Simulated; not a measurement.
Input file for the program:

Input:
```yaml
crystal:
  lattice:
    - [3.6821635019, 0.0, 0.0]
    - [-1.8410817509, 3.1888471335, 0.0]
    - [0.0, 0.0, 6.1919114475]
  atoms:
    - { symbol: Be, position: [0.3333333333, 0.6666666667, 0.0092525796] }
    - { symbol: S, position: [0.3333333333, 0.6666666667, 0.3444911852] }
    - { symbol: Mg, position: [0.6666666667, 0.3333333333, 0.5108466412] }
    - { symbol: S, position: [0.6666666667, 0.3333333333, 0.905409594] }
kpoints:
  mp_grid: { grid: [9, 9, 5] }
basis: { xc_grid: 2 }
hamiltonian:
  xc: pbesol
  pseudopotentials: { paw: { folder: ./paw }, kind: paw }
scf:
  occupations: { method: gaussian, width: 0.01 }
relax:
  f_tol: 0.002
  max_steps: 60
  cell: { stress_tol: 0.015 }
output: { eigenvalues: true }
```

Output (shortened):

```
Pseudopotential: Be, paw, valence charge 2
Pseudopotential: S, paw, valence charge 6
Pseudopotential: Mg, paw, valence charge 10
Functional definition: PBEsol
Crystal: 4 atoms, lattice volume = 72.705 Å³
Basis set: ecut = 420 eV, 1401 PW (Γ), exchange–correlation on 50×50×90 points (8 copies of the dense FFT grid, shifted against one another)
Bands: 16, of which v1, the nominal top of the filled ones, is band 12 counted from 1 (11 counted from 0)
Symmetry: 6 space group operations
Space group: P3m1 (ITA 156), of the structure as read, at distance tolerance 4.2e-5 Å
k-points: 50 of 405 (time reversal used)
SCF iter   1: F=—  HF=-3777.251001 eV  |F-HF|=—  |Δ(HF+E_count)|=         —  Δρ=4.25e-2  dr2=1.64e0  ethr=3.10e-3  ⟨swp⟩=6.8  Hψ=5304  notcnv=0
preconditioner: auto → Resta (q_TF=auto, 2.268 Å⁻¹)
SCF iter   2: F=—  HF=-3776.844146 eV  |F-HF|=—  |Δ(HF+E_count)|=   4.07e-1  Δρ=2.18e-2  dr2=4.48e-1  ethr=3.10e-3  ⟨swp⟩=3.9  Hψ=2030  notcnv=0
SCF iter   3: F=—  HF=-3776.729311 eV  |F-HF|=—  |Δ(HF+E_count)|=   1.15e-1  Δρ=3.95e-3  dr2=2.21e-2  ethr=1.87e-3  ⟨swp⟩=3.2  Hψ=1464  notcnv=0
SCF iter   4: F=—  HF=-3776.727730 eV  |F-HF|=—  |Δ(HF+E_count)|=   1.58e-3  Δρ=1.08e-3  dr2=1.05e-3  ethr=9.21e-5  ⟨swp⟩=3.5  Hψ=1772  notcnv=0
SCF iter   5: F=—  HF=-3776.728247 eV  |F-HF|=—  |Δ(HF+E_count)|=   5.17e-4  Δρ=2.85e-4  dr2=8.61e-5  ethr=4.38e-6  ⟨swp⟩=2.8  Hψ=1389  notcnv=0
SCF iter   6: F=—  HF=-3776.728272 eV  |F-HF|=—  |Δ(HF+E_count)|=   2.54e-5  Δρ=6.67e-5  dr2=3.11e-6  ethr=3.59e-7  ⟨swp⟩=2.0  Hψ=1190  notcnv=0
SCF iter   7: F=—  HF=-3776.728277 eV  |F-HF|=—  |Δ(HF+E_count)|=   4.47e-6  Δρ=1.34e-5  dr2=2.53e-7  ethr=1.30e-8  ⟨swp⟩=2.2  Hψ=1211  notcnv=0
SCF iter   8: F=-3776.728277 eV  HF=-3776.728277 eV  |F-HF|=8.98e-9  |Δ(HF+E_count)|=   2.34e-8  Δρ=4.41e-6  dr2=2.18e-8  ethr=4.17e-10  ⟨swp⟩=6.3  Hψ=4011  notcnv=0
SCF 1 converged in 8 iterations: F = -3776.728277 eV  dr2 = 2.18e-8
relax step   1: F+E_penalty+E_count = -3776.72827676 eV  Δ(F+E_penalty+E_count) = +0.000e0 eV  max|allowed force component| = 1.386e-3 eV/Å  Δτ_max = 0.0000 Å  P = +0.007 GPa  Ω = 72.705 Å³  (8 SCF iters, dr2 threshold 1.00e-7 eV, accepted)
Crystal: 4 atoms, lattice volume = 72.705 Å³
iter 1 solved again at ethr=4.45e-6 eV; its pass at ethr=3.10e-3 eV (dr2=1.07e-3 eV) is discarded
SCF iter   1: F=—  HF=-3776.728277 eV  |F-HF|=—  |Δ(HF+E_count)|=         —  Δρ=5.06e-6  dr2=1.86e-8  ethr=4.45e-6  ⟨swp⟩=3.1  Hψ=7387  notcnv=0
preconditioner: auto → Resta (q_TF=auto, 2.268 Å⁻¹)
SCF iter   2: F=—  HF=-3776.728277 eV  |F-HF|=—  |Δ(HF+E_count)|=   4.47e-7  Δρ=4.80e-6  dr2=3.17e-8  ethr=7.74e-11  ⟨swp⟩=3.9  Hψ=2215  notcnv=0
SCF iter   3: F=—  HF=-3776.728277 eV  |F-HF|=—  |Δ(HF+E_count)|=   4.43e-9  Δρ=3.08e-6  dr2=1.14e-8  ethr=7.74e-11  ⟨swp⟩=1.7  Hψ=958  notcnv=0
SCF iter   4: F=—  HF=-3776.728277 eV  |F-HF|=—  |Δ(HF+E_count)|=  5.04e-10  Δρ=5.30e-7  dr2=5.65e-10  ethr=4.75e-11  ⟨swp⟩=2.1  Hψ=1112  notcnv=0
SCF iter   5: F=—  HF=-3776.728277 eV  |F-HF|=—  |Δ(HF+E_count)|=  8.32e-11  Δρ=2.95e-7  dr2=7.21e-11  ethr=2.35e-12  ⟨swp⟩=2.0  Hψ=1081  notcnv=0
SCF iter   6: F=—  HF=-3776.728277 eV  |F-HF|=—  |Δ(HF+E_count)|=  3.18e-12  Δρ=2.07e-7  dr2=4.26e-11  ethr=1.00e-12  ⟨swp⟩=1.0  Hψ=800  notcnv=0
SCF iter   7: F=—  HF=-3776.728277 eV  |F-HF|=—  |Δ(HF+E_count)|=  8.19e-12  Δρ=7.95e-8  dr2=8.85e-12  ethr=1.00e-12  ⟨swp⟩=1.0  Hψ=800  notcnv=0
SCF iter   8: F=-3776.728277 eV  HF=-3776.728277 eV  |F-HF|=0.00e0  |Δ(HF+E_count)|=  2.73e-12  Δρ=2.53e-8  dr2=7.08e-13  ethr=1.00e-12  ⟨swp⟩=6.0  Hψ=3367  notcnv=0
SCF 2 converged in 8 iterations: F = -3776.728277 eV  dr2 = 7.08e-13
relax step   2: F+E_penalty+E_count = -3776.72827677 eV  Δ(F+E_penalty+E_count) = -9.642e-9 eV  max|allowed force component| = 1.386e-3 eV/Å  Δτ_max = 0.0000 Å  P = +0.007 GPa  Ω = 72.705 Å³  stress off target by 1.29e-2 GPa  SCF on the basis re-selected at …
basis re-selected at this cell: Δ(F+E_penalty+E_count) = -9.642e-9 eV, ΔP = +0.000 GPa vs the last step
the relaxation is at rest under the 6 symmetry operations that the run kept from its start: a minimum is not shown …
SCF converged after 8 iterations
Free energy (F): -3776.728277 eV
Harris-Foulkes:  -3776.728277 eV  (|F-HF|=0.00e0)
Internal energy: -3776.728277 eV  (E = F + TS)
E sigma→0 (E₀):  -3776.728277 eV
Fermi energy:    6.127304 eV
--- Per-component energies (eV) ---
  E_band       = -359.236308
  E_kinetic    = 303.047401
  E_local      = -2194.013565  (includes V_loc(G=0)·N_el)
  E_nonlocal   = 267.931356
  E_hartree    = 773.467770
  E_xc         = -223.483550
  E_vxc        = -221.239584  (∫ρ·V_xc dr)
  E_paw        = -1530.311295  (= ΣΔE_a)
  E_vpaw       = -61.897318  (= ΣTr[D̂ρ^β])
  E_aug_tail   = -0.000152  (compensation charges beyond the density's cutoff)
  E_ewald      = -1173.558534
  E_core_change = 0.192292  (= ΣΔE_core)
  E_smearing   =  0.000000  (= −TS)
  E_closure    = 0.000000  (closes the sum)
  Σ components = -3776.728277   (vs F -3776.728277, Δ=0.00e0)
  [band-id]    e_kinetic+e_local+e_nonlocal+2·e_hartree+e_vxc+e_vpaw+e_augmentation_tail = -359.236322   (vs E_band -359.236308, Δ=-1.48e-5)
--- Forces (eV/Å), atoms counted from 1 ---
  atom   1  Be     0.00000000     0.00000000    -0.00018306
  atom   2  S      0.00000000     0.00000000     0.00122553
  atom   3  Mg     0.00000000     0.00000000     0.00034316
  atom   4  S      0.00000000     0.00000000    -0.00138630
  max |Σ_I F_I| component: 6.70e-7 eV/Å
--- Stress (GPa, compression-positive) ---
        0.003433       0.000000       0.000000
        0.000000       0.003433       0.000000
        0.000000       0.000000       0.012904
  P = ⅓ Tr σ = 0.0066 GPa (0.066 kbar)
--- Band table (eV; the first three rows and the last of 50) ---
  k-point 0: bands = ["-69.2624", "-36.2161", "-36.2161", "-36.1941", "-8.2711", "-7.0786", "-0.4106", "3.3797", "3.3797", "3.9268", "4.3743", "4.3743", "7.9118", "9.0591", "10.1783", "10.1783"]
  k-point 1: bands = ["-69.2624", "-36.2161", "-36.2161", "-36.1941", "-8.2052", "-7.1889", "-0.1031", "3.3190", "3.4035", "3.4035", "4.3422", "4.3422", "8.3104", "9.2965", "10.1536", "10.1536"]
  k-point 2: bands = ["-69.2624", "-36.2161", "-36.2161", "-36.1941", "-8.0595", "-7.4033", "0.6648", "2.1929", "3.4458", "3.4458", "4.2865", "4.2865", "8.6900", "9.9544", "10.1213", "10.1213"]
  k-point 49: bands = ["-69.2621", "-36.2208", "-36.2198", "-36.1932", "-6.9437", "-6.7084", "0.1170", "0.7324", "0.8951", "1.9045", "2.6601", "3.4236", "9.3105", "9.5212", "10.1307", "11.2951"]
--- Relaxed structure (1 steps of the walk, 1 accepted, 1 SCFs on fresh bases) ---
  F+E_penalty+E_count = -3776.72827677 eV   max|allowed force component| = 1.386e-3 eV/Å   (the final SCF, on the basis selected at the relaxed cell)
  cell:  # Å, volume = 72.7045 Å³
    - [3.6821635018807912, -2.8867460930995896e-11, 0.0]
    - [-1.8410817509153956, 3.188847133531069, 0.0]
    - [0.0, 0.0, 6.1919114475]
  atoms:
    - { symbol: Be, position: [0.33333333333333326, 0.6666666666666665, 0.0092525796] }
    - { symbol: S, position: [0.33333333333333326, 0.6666666666666665, 0.3444911852] }
    - { symbol: Mg, position: [0.6666666666666667, 0.33333333333333326, 0.5108466412] }
    - { symbol: S, position: [0.6666666666666667, 0.33333333333333326, 0.9054095940000001] }
```

Cost: roughly 13 core-seconds on shared cores.

The start of the workflow was typed in or built on a structure type; neither database checked (COD, Materials Project) lists it. Whether it is the stable phase at ambient conditions was not checked. The PBEsol relaxation kept the symmetry of its start; whether a distortion lowers the energy is not shown.

Potentials: the earlier of the program's two PAW sets. The files were generated under PBE; for other functionals the program regenerates the frozen cores, and for LDA and PBEsol the local potential too.

The program is a plane-wave DFT code.
